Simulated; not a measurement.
A starting guess for Ti$_{4}$HSe$_{8}$:

```
CELL_PARAMETERS angstrom
      7.08000     0.00000     0.00000
     -3.54000     6.13146     0.00000
      0.00000     0.00000     6.34979
ATOMIC_POSITIONS crystal
  Se 0.16667 0.83333 0.00000
  Se 0.16667 0.33333 0.00000
  Se 0.66667 0.83333 0.00000
  Se 0.66667 0.33333 0.00000
  Ti 0.83333 0.66667 0.24015
  Ti 0.83333 0.16667 0.24015
  Ti 0.33333 0.66667 0.24015
  Ti 0.33333 0.16667 0.24015
  Se 0.00000 0.00000 0.48030
  Se 0.00000 0.50000 0.48030
  Se 0.50000 0.00000 0.48030
  Se 0.50000 0.50000 0.48030
  H  0.00000 0.00000 0.72755
```

### Question
What pressure and largest force component does PBE+D3(BJ) (plane waves, PAW) find here?

### Answer
-1.4 GPa and 0.95 eV/Å.

### Question
Cell and atoms are relaxed under the start's symmetry. What changes?

### Answer
The volume shrinks by 6.9 % and the energy changes by -25 meV/atom; space group P3m1. Structure at the end of this first relaxation, on a 6×6×5 k-mesh:
```
CELL_PARAMETERS angstrom
      7.03304     0.00000     0.00000
     -3.51652     6.09079     0.00000
      0.00000     0.00000     5.98822
ATOMIC_POSITIONS crystal
  Se 0.16626 0.83374 0.98915
  Se 0.16626 0.33251 0.98915
  Se 0.66749 0.83374 0.98915
  Se 0.66667 0.33333 0.97044
  Ti 0.82472 0.64944 0.23913
  Ti 0.82472 0.17528 0.23913
  Ti 0.33333 0.66667 0.24138
  Ti 0.35056 0.17528 0.23913
  Se 0.00000 0.00000 0.47741
  Se 0.99996 0.49998 0.50266
  Se 0.50002 0.00004 0.50266
  Se 0.50002 0.49998 0.50266
  H  0.00000 0.00000 0.72729
```

The cell is a constructed one: 1T-TiSe$_{2}$ intercalated with H, one H for four TiSe$_{2}$ cells; neither database checked (COD, Materials Project) lists it. Its standing as an ambient phase is unchecked. The PBE+D3(BJ) relaxation kept the symmetry of its start; whether a distortion lowers the energy is not shown. The run is not spin-polarised.

Potentials: the later of the program's two PAW sets.
